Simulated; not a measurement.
Input:

KCr₃O₈:
```
KCr3O8
1.0
    4.30766     2.70676     0.00000
   -4.30766     2.70676     0.00000
   -0.55190     0.00000     7.60608
K Cr O
1 3 8
Direct
  0.00000   0.00000   0.00000
  0.00000   0.00000   0.50000
  0.36802   0.63198   0.70459
  0.63198   0.36802   0.29541
  0.21680   0.78320   0.55989
  0.78320   0.21680   0.44011
  0.68487   0.31513   0.09859
  0.31513   0.68487   0.90141
  0.77912   0.72916   0.32266
  0.22088   0.27084   0.67734
  0.72916   0.77912   0.67734
  0.27084   0.22088   0.32266
```
The run started spin-polarised and ended ferromagnetic.

This is the PBEsol-relaxed structure.

Problem. All from PBEsol in a plane-wave PAW code, unless another level is named. Predict the Debye temperature from the elastic constants.

Solution. 347 K.

Problem. Next, the highest zone-centre frequency (without LO–TO term)?

Solution. 1009 cm⁻¹.

Space group C2/m. The first step of the workflow began from a Materials Project structure, measured or hypothetical; the Crystallography Open Database files this formula in space group No. 12, but the cells were not matched. Its standing as an ambient phase is unchecked. The PBEsol relaxation kept the symmetry of its start; of distortions, only those at the zone centre were tested. The final state is ferromagnetic, chosen from 2 collinear starts compared on coarse meshes (ties went to the first, and starts can fall back to one state), not a proven ground state. No Hubbard U is applied.

Potentials: the earlier of the program's two PAW sets. The files were generated under PBE; for other functionals the program regenerates the frozen cores, and for LDA and PBEsol the local potential too.
